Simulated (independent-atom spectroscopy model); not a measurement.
# Electron backscattering and penetration of Nd₄MgIr

Material: Nd₄MgIr, density 7.427 g/cm³ (from a DFT-relaxed cell). Monte Carlo simulation with 6000 electron tracks, free-atom Dirac elastic cross sections and the Joy-Luo stopping power; no straggling, secondaries or channelling.

Beam tilt 0° from the normal.

```
beam (keV)  backscatter coefficient  mean exit energy / beam energy  depth holding 99 % of tracks (nm)  median deposition depth (nm)  radius holding 90 % of exits (nm)
         5                     0.42                            0.74                                160                            47                                 81
        10                     0.43                            0.74                                450                           130                                220
        50                     0.44                            0.76                               5700                          1700                               3000
```

Run: 2.0 s of CPU time on 1 thread of Intel(R) Xeon(R) Processor @ 2.60GHz (shared host), peak memory 0.87 GiB.
